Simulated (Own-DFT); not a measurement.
# Across the composition range of diamond-structure SiGe

All numbers below are calculated, not measured. They come from Own-DFT, an in-house plane-wave density functional program, since retired, whose code no person has reviewed. Each row is one single-point run on a periodic cell that was not relaxed, without spin or spin-orbit coupling.

Settings of every run: PBE; PseudoDojo norm-conserving scalar-relativistic files; cutoff 42 hartree; 5 x 5 x 5 k mesh centred on Gamma; Fermi-Dirac smearing of 0.1 eV.

Known limits, some of them of some rows only: forces on such cells failed a check on a denser k mesh; forces on such cells moved up to 12 meV/angstrom on a denser k mesh; forces on such cells passed a denser k mesh, each cell not checked; stress not checked against mesh or cutoff.

Each cell has 16 atoms, with Ge and Si placed at random on their shared sites; x is the share of Ge. Lattice constants follow the straight line between measured values of the end members, and atoms start on the ideal sites of that lattice. Every atom was also moved at random, by a Gaussian of width 0.03 Å on each axis. u is the rms move along one axis. dE is the free energy for each Ge or Si site above the straight-line part, a + b x, of the fit below.

| x | cell | u (Å) | volume (Å³/atom) | P (GPa) | dE (meV/site) |
|---|---|---|---|---|---|
| 0.125 | Ge2Si14 | 0.0275 | 20.340 | 2.13 | 7.0 |
| 0.125 | Ge2Si14 | 0.0320 | 20.340 | 2.30 | 17.4 |
| 0.125 | Ge2Si14 | 0.0330 | 20.340 | 2.29 | 18.4 |
| 0.125 | Ge2Si14 | 0.0394 | 20.340 | 2.45 | 30.2 |
| 0.250 | Ge4Si12 | 0.0308 | 20.659 | ? | ? |
| 0.500 | Ge8Si8 | 0.0294 | 21.306 | 2.78 | 25.3 |
| 0.500 | Ge8Si8 | 0.0249 | 21.306 | 2.81 | 24.5 |
| 0.500 | Ge8Si8 | 0.0323 | 21.306 | 2.82 | 31.6 |
| 0.500 | Ge8Si8 | 0.0288 | 21.306 | 2.74 | 23.3 |
| 0.750 | Ge12Si4 | 0.0269 | 21.966 | 3.37 | 23.0 |
| 0.750 | Ge12Si4 | 0.0335 | 21.966 | 3.49 | 30.4 |
| 0.750 | Ge12Si4 | 0.0324 | 21.966 | 3.39 | 24.4 |
| 0.750 | Ge12Si4 | 0.0294 | 21.966 | 3.32 | 21.8 |
| 0.875 | Ge14Si2 | 0.0327 | 22.302 | 3.76 | 21.0 |
| 0.875 | Ge14Si2 | 0.0316 | 22.302 | 3.69 | 12.8 |
| 0.875 | Ge14Si2 | 0.0308 | 22.302 | 3.58 | 7.6 |
| 0.875 | Ge14Si2 | 0.0248 | 22.302 | 3.59 | 5.3 |

## Worked fit

Fit E = a + b x + W x (1 - x) + k (u² - 0.03²) to the rows shown. It gives W = 116 ± 15 meV/site and k = 26 ± 4 eV/Å², with a scatter of 3.4 meV/site. Part of W is bond strain that relaxing the atoms would remove. The pressures follow P = 2.19 + 0.63 x + 1.22 x² GPa, with a scatter of 0.09.

## Withheld member

Question: what pressure and dE should the cell at x = 0.250 give?

The fits give 2.4 GPa and 23 meV/site. The calculation gave 2.38 GPa and 26.4 meV/site.
